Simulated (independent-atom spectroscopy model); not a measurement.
## Angle-resolved photoemission from 0.52 nm GaP on SiO₂

Simulated: angle-resolved photoelectron peak ratio of a uniform film on a substrate, with effective attenuation lengths from TPP-2M inelastic mean free paths (nominal band gaps) corrected for elastic scattering by the single-scattering albedo, Dirac-Hartree-Slater cross sections, magic-angle geometry in the dipole approximation. Angles are from the surface normal. Film GaP (3.96 g/cm³) on SiO₂ (2.2 g/cm³), photon energy 9251.7 eV, peaks P 1s (film) and Si 1s (substrate).

Attenuation lengths: 10.7 nm for the film peak in the film, 11.1 nm for the substrate peak in the film and 15.2 nm in the substrate.

The ratio is R = R∞·[1 − exp(−d/(L_f cos θ))]/exp(−d/(L_s cos θ)), with L_f and L_s the first two lengths and R∞ = 0.9925 the ratio of the bulk signals, which holds the third.

```
emission angle (°)  film/substrate ratio
                 0                0.0492
                10                0.0500
                20                0.0524
                30                0.0570
                40                0.0647
                45                0.0702
                50                0.0775
                55                0.0872
```
